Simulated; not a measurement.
Input file for the program:

Input:
```yaml
crystal:
  lattice:
    - [3.2468359888, 0.0, 0.0]
    - [0.0, 3.2468359888, 0.0]
    - [0.0, 0.0, 6.9110872613]
  atoms:
    - { symbol: Ta, position: [0.0, 0.5, 0.7041360371] }
    - { symbol: Ta, position: [0.5, 0.0, 0.2958639629] }
    - { symbol: Si, position: [0.0, 0.0, 0.0] }
    - { symbol: Si, position: [0.5, 0.5, 0.0] }
    - { symbol: O, position: [0.5, 0.0, 0.6030279863] }
    - { symbol: O, position: [0.0, 0.5, 0.3969720137] }
kpoints:
  mp_grid: { grid: [13, 13, 6] }
hamiltonian:
  xc: pbesol
  pseudopotentials: { paw: { folder: ./paw }, kind: paw }
scf:
  occupations: { method: fermi_dirac, width: 0.1 }
phonons:
  method: dfpt
  response_accuracy: low
  eigenvectors: true
  rigid_motions: translations
```

Output (shortened):

```
Pseudopotential: Ta, paw, valence charge 13
Pseudopotential: Si, paw, valence charge 4
Pseudopotential: O, paw, valence charge 6
Functional definition: PBEsol
Crystal: 6 atoms, lattice volume = 72.856 Å³
Basis set: ecut = 420 eV, 1431 PW (Γ), exchange–correlation on 48×48×96 points (8 copies of the dense FFT grid, shifted against one another)
Bands: 29, of which v1, the nominal top of the filled ones, is band 23 counted from 1 (22 counted from 0)
Symmetry: 16 space group operations
k-points: 196 of 1014 (irreducible under 4 space group operations, time reversal used)
SCF iter   1: F=—  HF=-21998.838139 eV  |F-HF|=—  |Δ(HF+E_count)|=         —  Δρ=2.51e-1  dr2=1.60e2  ethr=3.10e-3  ⟨swp⟩=6.6  Hψ=30549  notcnv=0
preconditioner: auto → Kerker (q_TF=auto, 2.527 Å⁻¹)
SCF iter   2: F=—  HF=-21987.026252 eV  |F-HF|=—  |Δ(HF+E_count)|=    1.18e1  Δρ=9.09e-2  dr2=4.13e1  ethr=3.10e-3  ⟨swp⟩=4.5  Hψ=13503  notcnv=0
SCF iter   3: F=—  HF=-21982.152750 eV  |F-HF|=—  |Δ(HF+E_count)|=    4.87e0  Δρ=3.71e-2  dr2=6.88e0  ethr=3.10e-3  ⟨swp⟩=4.3  Hψ=13142  notcnv=0
SCF iter   4: F=—  HF=-21980.957345 eV  |F-HF|=—  |Δ(HF+E_count)|=    1.20e0  Δρ=1.62e-2  dr2=4.88e-1  ethr=3.10e-3  ⟨swp⟩=4.0  Hψ=12089  notcnv=0
SCF iter   5: F=—  HF=-21980.853325 eV  |F-HF|=—  |Δ(HF+E_count)|=   1.04e-1  Δρ=3.45e-3  dr2=3.18e-2  ethr=1.06e-3  ⟨swp⟩=2.8  Hψ=8956  notcnv=0  defer=2
SCF iter   6: F=—  HF=-21980.847318 eV  |F-HF|=—  |Δ(HF+E_count)|=   6.01e-3  Δρ=6.83e-4  dr2=1.37e-3  ethr=6.91e-5  ⟨swp⟩=2.0  Hψ=8188  notcnv=0
SCF iter   7: F=—  HF=-21980.847117 eV  |F-HF|=—  |Δ(HF+E_count)|=   2.01e-4  Δρ=1.61e-4  dr2=2.38e-5  ethr=2.98e-6  ⟨swp⟩=2.3  Hψ=8435  notcnv=0
SCF iter   8: F=—  HF=-21980.847115 eV  |F-HF|=—  |Δ(HF+E_count)|=   2.56e-6  Δρ=4.09e-5  dr2=2.67e-6  ethr=5.18e-8  ⟨swp⟩=2.1  Hψ=8791  notcnv=0
SCF iter  12: F=-21980.847116 eV  HF=-21980.847116 eV  |F-HF|=0.00e0  |Δ(HF+E_count)|=  3.64e-12  Δρ=3.45e-8  dr2=8.35e-13  ethr=1.00e-12  ⟨swp⟩=10.0  Hψ=33685  notcnv=0
SCF 1 converged in 12 iterations: F = -21980.847116 eV  dr2 = 8.35e-13
DFPT response loops at Γ: preconditioner auto → Kerker (q_TF=auto, 2.527 Å⁻¹) (partly filled bands, converged f_vac=0.000) …
SCF converged after 12 iterations
Free energy (F): -21980.847116 eV
Harris-Foulkes:  -21980.847116 eV  (|F-HF|=0.00e0)
Internal energy: -21980.724454 eV  (E = F + TS)
E sigma→0 (E₀):  -21980.785785 eV
Entropy (-TS):   -0.122661 eV (-20.444 meV/atom)
Fermi energy:    16.276767 eV
--- Per-component energies (eV) ---
  E_band       = -185.600882
  E_kinetic    = 1211.859058
  E_local      = -2180.974942  (includes V_loc(G=0)·N_el)
  E_nonlocal   = 134.737353
  E_hartree    = 848.495478
  E_xc         = -895.344920
  E_vxc        = -749.979933  (∫ρ·V_xc dr)
  E_paw        = -17671.198219  (= ΣΔE_a)
  E_vpaw       = -298.235071  (= ΣTr[D̂ρ^β])
  E_aug_tail   = 0.001681  (compensation charges beyond the density's cutoff)
  E_ewald      = -3428.861066
  E_core_change = 0.561123  (= ΣΔE_core)
  E_smearing   = -0.122661  (= −TS)
  E_closure    = 0.000000  (closes the sum)
  Σ components = -21980.847116   (vs F -21980.847116, Δ=0.00e0)
  [band-id]    e_kinetic+e_local+e_nonlocal+2·e_hartree+e_vxc+e_vpaw+e_augmentation_tail = -185.600898   (vs E_band -185.600882, Δ=-1.66e-5)
--- Band table (eV; the first three rows and the last of 196) ---
  k-point 0: bands = ["-52.9704", "-52.9660", "-19.5587", "-19.4133", "-19.3782", "-19.3782", "-19.3537", "-19.3537", "-4.6316", "-3.5402", "2.3489", "8.1352", "8.7463", "9.8819", "9.8819", "11.9097", "11.9097", "12.0894", "12.8704", "12.8704", "12.9841", …
  k-point 1: bands = ["-52.9704", "-52.9660", "-19.5560", "-19.4161", "-19.3781", "-19.3781", "-19.3539", "-19.3539", "-4.6244", "-3.5411", "2.2933", "8.2348", "8.8956", "9.8874", "9.8874", "11.9061", "11.9061", "12.1379", "12.6876", "12.8516", "12.8516", …
  k-point 2: bands = ["-52.9703", "-52.9661", "-19.5503", "-19.4221", "-19.3777", "-19.3777", "-19.3542", "-19.3542", "-4.6099", "-3.5431", "2.1871", "8.3100", "9.5114", "9.8986", "9.8986", "11.6544", "11.8987", "11.8987", "12.2767", "12.7164", "12.8152", …
  k-point 195: bands = ["-52.9492", "-52.9492", "-19.6036", "-19.6027", "-19.5686", "-19.5670", "-19.4247", "-19.4228", "-3.7763", "-3.7605", "7.2155", "7.7859", "8.1346", "8.1660", "8.2768", "8.8000", "10.8426", "10.8999", "11.2413", "11.3166", "12.7792", …
--- Phonons (Γ-DFPT): 6 representative perturbations + reference, on 196 of 1014 k-points (Σ response iterations 18) ---
  ASR residual: 5.822e-4 → 0.000e0 eV/Å²; symmetrization residual: 1.144e-4 eV/Å²
  ASR residual per site (eV/Å²): 5.82e-4 5.82e-4 3.23e-5 3.23e-5 1.50e-4 1.50e-4
  Γ frequencies (cm⁻¹): 0.00 0.00 0.00 76.37 76.37 98.79 98.79 209.71 244.07 244.07 288.49 306.82 316.44 316.44 430.71 463.88 570.23 570.23
  non-analytic LO–TO correction: not included (Born effective charges unavailable; polar crystals: no LO–TO splitting at Γ)
```

Cost: about 4 core-minutes (a rough figure) on shared cores.

Space group P4/nmm. The start of the workflow was typed in or built on a structure type; neither database checked (COD, Materials Project) lists it. Whether it is the stable phase at ambient conditions was not checked. The cell was relaxed with PBEsol under the symmetry of its start; whether a distortion lowers the energy is not shown. The run is not spin-polarised. As this level gives no gap, phonon frequencies hold no LO–TO term and depend on the k-mesh and smearing (Fermi–Dirac, 0.1 eV here). Spin–orbit coupling is left out wherever it is not named.

Potentials: the earlier of the program's two PAW sets. The files were generated under PBE; for other functionals the program regenerates the frozen cores, and for LDA and PBEsol the local potential too.

The program is a plane-wave DFT code.
